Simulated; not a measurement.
The relaxed structure here is a generated cell of TiAl: the first start was made by a random draw of sites in a space group, and the end was not matched to a known phase here, so it may be hypothetical. Known forms of TiAl include space group No. 123.

One stationary structure of TiAl. Computed with PBE (plane waves to 420 eV, PAW, scalar-relativistic).

```cif
data_Al4Ti4
_chemical_formula_sum 'Al4 Ti4'
_space_group_name_H-M_alt 'P 1'
_space_group_IT_number 1
_cell_length_a 5.39726
_cell_length_b 5.39726
_cell_length_c 5.43560
_cell_angle_alpha 90.000
_cell_angle_beta 90.000
_cell_angle_gamma 120.000
loop_
_space_group_symop_operation_xyz
  'x, y, z'
loop_
_atom_site_label
_atom_site_type_symbol
_atom_site_fract_x
_atom_site_fract_y
_atom_site_fract_z
_atom_site_occupancy
Al1 Al 0.50000 0.50000 0.19098 1
Al2 Al 0.00000 0.50000 0.19098 1
Al3 Al 0.50000 0.00000 0.19098 1
Al4 Al 0.00000 0.00000 0.48523 1
Ti1 Ti 0.50000 0.50000 0.70342 1
Ti2 Ti 0.00000 0.50000 0.70342 1
Ti3 Ti 0.50000 0.00000 0.70342 1
Ti4 Ti 0.00000 0.00000 0.97166 1
```

Problem. Determine the symmetry and give the standard cell with its independent sites.

Solution. Space group P6mm (No. 183); a = 5.397 Å, b = 5.397 Å, c = 5.436 Å, α = 90.00°, β = 90.00°, γ = 120.00°

| atom | site | symmetry | x | y | z |
|---|---|---|---|---|---|
| Al | 3c | 2mm | 0.5000 | 0.5000 | 0.1910 |
| Al | 1a | 6mm | 0.0000 | 0.0000 | 0.4852 |
| Ti | 3c | 2mm | 0.5000 | 0.5000 | 0.7034 |
| Ti | 1a | 6mm | 0.0000 | 0.0000 | 0.9717 |

Problem. Give the shortest distances between elements (the closest pairs, up to four, under 3.6 Å).

Solution. Al–Ti 2.64 Å; Al–Al 2.70 Å; Ti–Ti 2.70 Å.

The volume per atom is 17.14 Å³, the band gap is zero (metallic) and the density of states at the Fermi level is about 1.2 states/eV/atom (0.05 eV Fermi–Dirac broadening, 10×10×9 k-mesh).

No spin polarisation in the result.

The run could not lose the symmetry of its start: the end is stationary, and may be a saddle point rather than a minimum.
